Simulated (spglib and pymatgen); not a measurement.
# C in R-3m

Space group R-3m, hexagonal axes (No. 166); a = b = 2.4563 Å, c = 33.1909 Å, α = β = 90.00°, γ = 120.00°

```json
[
 {"atom": "C", "site": "6c", "symmetry": "3m", "x": "0.0000", "y": "0.0000", "z": "0.0515"},
 {"atom": "C", "site": "6c", "symmetry": "3m", "x": "0.0000", "y": "0.0000", "z": "0.2819"}
]
```

Task: Describe the stacking of atomic layers parallel to (110) and the surface mesh of an ideal cut.

Result: Surface mesh 4.254 Å × 11.154 Å, angle 97.3°, area 47.07 Å². The stacking repeats (up to a lateral shift) every 1.228 Å. Layers (atoms within 0.1 Å grouped), per mesh:

```csv
layer,height (Å),atoms,gap to next (Å)
1,0.00,C4,1.23
```

Coordinates from mp-569304 of the Materials Project (computed, not measured). Analysis: spglib and pymatgen, 0.01 Å.
